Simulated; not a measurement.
**Energy landscape near a Rb$_{3}$Li structure**

Computed with DFT PBE, scalar-relativistic, plane waves, PAW.

Cutoff 420 eV; k points 8×8×8 on the computed 4-atom cell (Γ-centred); Gaussian smearing, width 0.10 eV; no spin polarisation.

Reference cell:

```
CELL_PARAMETERS angstrom
0.00000 5.14971 5.14971
5.14971 0.00000 5.14971
5.14971 5.14971 0.00000
ATOMIC_POSITIONS crystal
Rb 0.25000 0.25000 0.25000
Rb 0.75000 0.75000 0.75000
Rb 0.50000 0.50000 0.50000
Li 0.00000 0.00000 0.00000
```

Each variant moves atoms of this cell by the vectors given, if any (Å), and then applies a symmetric strain (tensor components, Cartesian axes). The reference cell isn't relaxed at this level. Energies are per atom at zero smearing, counted from the lowest variant. Pressure is positive in compression.

1. strain (xx yy zz yz xz xy, %) -3.13 -3.13 -3.13 0.00 0.00 0.00
2. strain (xx yy zz yz xz xy, %) 2.66 2.66 2.66 0.00 0.00 0.00
3. strain (xx yy zz yz xz xy, %) 1.84 1.84 1.84 0.00 0.00 0.00
4. strain (xx yy zz yz xz xy, %) 1.68 1.68 1.68 0.00 0.00 0.00

**Question.** Order the variants by energy, lowest first.

**Answer.** 4 (0.0 meV/atom), 3 (0.3 meV/atom), 2 (2.3 meV/atom), 1 (7.8 meV/atom). Neighbours within 1 meV/atom are level.

**Question.** Order them by pressure, highest first.

**Answer.** 1 (0.46 GPa), 4 (-0.13 GPa), 3 (-0.15 GPa), 2 (-0.22 GPa).

Time and hardware: 4 timed runs behind this (PBE single point; inputs of 4 atoms) took 7 to 12 s of wall time each, on one thread (processor not recorded). Launch command: `dft run input.yaml --threads 1 --pin off --max-ram 1331MiB --backend cpu --events-out ev --progress --plain --runs-dir out`. The program was a development build.
